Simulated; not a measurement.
**Calculated ¹¹⁹Sn Mössbauer parameters for SnSe**

Cell: a COD entry (the entry's cell lengths or inner coordinates differ somewhat from later room-temperature determinations), taken as it stands.

```
Sn Se
1.0
    11.42000    0.00000    0.00000
     0.00000    4.19000    0.00000
     0.00000    0.00000    4.46000
Sn Se
4 4
Cartesian
  1.4047 1.0475 0.4059
  4.3053 3.1425 2.6359
  7.1147 1.0475 1.8241
  10.0153 3.1425 4.0541
  4.0769 1.0475 0.0714
  1.6331 3.1425 2.3014
  9.7869 1.0475 2.1586
  7.3431 3.1425 4.3886
```

Sites (sets of like atoms) are named by element and the number of their first atom in this list.

Level of theory: DFT, PBE, plane waves and PAW, scalar-relativistic, 420 eV cutoff, Γ-centred 3×7×6 k-points, Fermi–Dirac smearing 0.02 eV.

Isomer shifts (against SnO₂) follow from the electron density at the nucleus, δ = α(ρ − ρ₀), with α = 0.099 mm s⁻¹ a₀³ and ρ₀ = 183191.44 a₀⁻³ from a line fitted to 8 measured compounds at this level of theory (rms miss 0.12 mm/s). ΔE_Q = ½eQV_zz(1 + η²/3)^½ with Q = -0.132 b for the 23.9 keV state.

Question: Give the isomer shift and quadrupole splitting of each Sn site.

Answer: 

| site | atoms | first shell | ρ − ρ₀ (a₀⁻³) | δ (mm/s) | ΔE_Q (mm/s) | η |
| --- | --- | --- | --- | --- | --- | --- |
| Sn | 1, 2, 3, 4 | 3 Se at 2.69–2.83 Å; also 2 Se at 3.32 Å | 33.5 | 3.31 | 1.03 | 0.04 |

The shift of Sn is typical of Sn(II), and the large splitting points to a stereochemically active lone pair.

The largest force is 0.3 eV/Å, so the atoms aren't at the calculated equilibrium and relaxing them would move these values. Without spin–orbit coupling (the program notes it for Sn) the gradients can shift by some per cent, and by up to a factor of two, as the program warns. Shifts outside the range of the fitted compounds (-0.5 to 3.2 mm/s for Sn) are extrapolations.

The run behind this (8 atoms in its input) took 47 s on one thread of Arm Neoverse V1, with a peak memory of 0.69 GiB. Command: `dft run input.yaml --threads 1 --pin off --max-ram 3072MiB --backend cpu --events-out ev --progress --plain --runs-dir out`. The host was shared with other jobs. The program was a development build.
